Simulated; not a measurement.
This cell of PbI2 (CdI2 type) is off equilibrium:

```xyz
3
Lattice="4.5593 0.0000 0.0000 -2.2796 3.9485 0.0000 0.0000 0.0000 6.9727" Properties=species:S:1:pos:R:3 pbc="T T T"
Pb     0.0000     0.0000     0.0000
I      0.0000     2.6323     1.8890
I      3.0556     1.3162     5.0836
```

The numbers are results of PBE-D3(BJ) (plane waves to 420 eV, PAW, scalar-relativistic), not measurements. k mesh 7×7×4 (Γ-centred), Fermi-Dirac smearing 0.05 eV. E stands for the smeared free energy. Stress and pressure are positive under compression. PbI2 was relaxed with its symmetry unable to fall. Spin-orbit coupling is left out, though I and Pb are heavy. The PAW data are the program's earlier set.

Task: Predict the force on every atom, in eV/Å.

Result: 
```json
[
 {"atom": "Pb1", "Fx": "0.821", "Fy": "-0.740", "Fz": "1.276"},
 {"atom": "I2", "Fx": "0.646", "Fy": "-0.127", "Fz": "0.026"},
 {"atom": "I3", "Fx": "-1.467", "Fy": "0.866", "Fz": "-1.303"}
]
```

Task: Give the stress tensor in GPa and the pressure.

Result: 
```
   2.26    -2.65     4.37
  -2.65     1.38    -2.84
   4.37    -2.84     4.01
```
The pressure, a third of the trace, is 2.55 GPa.

Task: In it atom 3 sits (0.776, 0.000, 0.000) Å away from its relaxed site. What is its energy relative to the relaxed cell?

Result: 550 meV/cell.

(A displaced cell: forces are minus the slopes of the energy, force constants its curvatures, and phonons follow from these.)
